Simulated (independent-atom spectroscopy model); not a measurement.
Simulated microprobe data: single-scattering Monte Carlo (8000 tracks, Dirac elastic cross sections, Joy-Luo stopping), k-ratios against notional pure-element standards, absorption on the way out, no fluorescence or Coster-Kronig feeding. H to Be give no line.

**Question.** At 20 keV and take-off angle 40° a compound of density 10.023 g/cm³ gives the k-ratios Y Lα 0.196, Tl Mα 0.665. It holds only these elements. What is its simplest formula?

**Answer.** The composition follows by iterating the matrix correction: Y₃Tl₅, with mass fractions Y 20.7 %, Tl 79.3 %. The matrix corrections, mass fraction over k-ratio, are Y 1.06, Tl 1.19; the escaping fractions of the generated X-rays are Y 0.61, Tl 0.59.

Run: 0.60 s of CPU time on 1 thread of Intel(R) Xeon(R) Processor @ 2.60GHz (shared host), peak memory 0.87 GiB. The time includes the standards where they had not yet been cached.
